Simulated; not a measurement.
AlInSb$_{2}$: a vibration from a frozen displacement

These are results of an electronic-structure code, DFT PBEsol, scalar-relativistic, plane waves, PAW, not measurements. The runs took a 420 eV cutoff, a Γ-centred 8×8×6 mesh and Gaussian smearing (0.03 eV). Spin–orbit coupling is left out, which matters for the heavy elements here. No spin polarisation. Energies are free energies at this smearing, counted from the undisturbed cell; pressure is positive in compression.

The starting cell (as given, not relaxed at this level; it stands at -0.7 GPa, and it needn't be the usual structure):

```yaml
crystal:
  lattice:
    - [4.50617, 0.00000, 0.00000]
    - [0.00000, 4.50617, 0.00000]
    - [0.00000, 0.00000, 6.34882]
  atoms:
    - { symbol: Al, position: [0.00000, 0.00000, 0.00000] }
    - { symbol: In, position: [0.50000, 0.50000, 0.50000] }
    - { symbol: Sb, position: [0.00000, 0.50000, 0.23337] }
    - { symbol: Sb, position: [0.50000, 0.00000, 0.76663] }
```

Every In atom is moved by x along the Cartesian unit vector (0.707, 0.707, 0.000); the cell and all other atoms stay fixed. The cell's volume is 128.92 Å³; the moved atoms weigh 114.818 u together and the others 270.502 u. Some rows repeat others by symmetry and weren't run.

```csv
x (Å),ΔE (meV/cell),total force on the moved atoms along the move (eV/Å),pressure (GPa)
-0.5000,705.37,2.6204,1.2260
-0.4375,549.11,2.3743,0.7873
-0.3750,409.24,2.0964,0.3974
-0.3125,287.63,1.7908,0.0606
-0.2500,185.89,1.4614,-0.2195
-0.1875,105.35,1.1128,-0.4401
-0.1250,47.08,0.7500,-0.5992
-0.0625,11.81,0.3775,-0.6952
0.0000,0.00,0.0000,-0.7273
0.0625,11.81,-0.3775,-0.6952
0.1250,47.08,-0.7500,-0.5992
0.1875,105.35,-1.1128,-0.4401
0.2500,185.89,-1.4614,-0.2195
0.3125,287.63,-1.7908,0.0606
0.3750,409.24,-2.0964,0.3974
0.4375,549.11,-2.3743,0.7873
0.5000,705.37,-2.6204,1.2260
```

Task: What frequency belongs to this motion?

Result: The force constant is k = −dF/dx = 6.039 eV/Å², from the parabola through x = -0.0625, 0 and 0.0625. In every cell the moved atoms swing against the rest, so the mass is μ = m₁m₂/(m₁ + m₂) = 80.604 u, and ν̃ = 521.5 cm⁻¹ × √(|k|/μ) = 143 cm⁻¹. The pattern needn't be a normal mode: ν̃² is then a weighted mean of the squared nonzero frequencies at the zone centre of this cell, taken without macroscopic field, so it lies between the lowest and the highest of them.

Task: How far does the harmonic law reach?

Result: At x = -0.500 Å, kx²/2 = 754.91 meV against the computed 705.37 meV (-6.6 %): the well is still close to harmonic there.

Task: The pressure changes with x². What does that say about the frequency under compression?

Result: With E = k(V)x²/2, k ∝ V^(−2γ) and x scaling with the cell as V^(1/3), P − P0 = −∂E/∂V = (2γ − 2/3) ΔE/V. At x = 0.1250 Å, V(P − P0) = 128.92 × 0.12812 / 160.2 eV = 103.09 meV and ΔE = 47.08 meV, so γ = 1/3 + V(P − P0)/(2ΔE) = 1.43. This is the Grüneisen parameter of the motion under uniform scaling of the cell: shrinking the cell evenly by 1 % in volume raises the frequency by about 1.43 %.

Cost: 9 of the runs behind this (PBEsol single point; inputs of 4 atoms) needed 10 to 25 s of wall time each (median 24 s), on 1 to 2 threads of Arm Neoverse V1 or Intel Xeon Platinum 8488C (Sapphire Rapids). Launch command of the longest: `dft run input.yaml --threads 1 --pin off --max-ram 2560MiB --backend cpu --events-out ev --progress --plain --runs-dir out`. The hosts were shared, so the times are rough. The program was a development build.
